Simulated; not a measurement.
Crystals of one structure type (zinc blende) and one family of elements, relaxed and computed with PBEsol (plane waves, PAW); HSE06 gaps on those cells.

| crystal | gap (eV) | HSE06 gap (eV) |
|---|---|---|
| BAs | 1.08 | 1.82 |
| AlSb | 1.14 | 1.76 |
| AlAs | 1.34 | 2.09 |
| AlP | 1.45 | 2.28 |
| GaN | 1.70 | 3.00 |
| AlN | 3.19 | ? |
| BN | 4.30 | 5.80 |

Problem. Fit a straight line to E_g(HSE06) against E_g and predict the withheld value.

Solution. Least squares on the 6 shown rows: E_g(HSE06) = 1.244 × E_g + (0.509), with a scatter of 0.17. For AlN this gives 4.48. The run itself gave 4.55, within the scatter.

All cells were relaxed under the symmetry of their starts (and spin orders); stability against distortions was not tested throughout. Spin–orbit coupling is left out wherever it is not named.

Potentials: the later of the program's two PAW sets.
